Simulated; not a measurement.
Question: Ca₃SnO (anti-perovskite, Pm-3m) is relaxed with the unnamed program at the LDA level (PAW). What lattice parameters of the conventional cell result?

Answer: a = 4.706 Å.

Question: Is it a metal or does it have a gap at this level?

Answer: No gap at this level.

The workflow started from a Materials Project entry (that database holds measured and hypothetical structures alike); the Crystallography Open Database files this formula in space group No. 221, but the cells were not matched. Whether it is the stable phase at ambient conditions was not checked. The cell was relaxed with LDA under the symmetry of its start; of distortions, only those at the zone centre were tested. Scalar-relativistic: spin–orbit coupling is off unless named, which matters more the heavier the elements.

Potentials: the later of the program's two PAW sets.
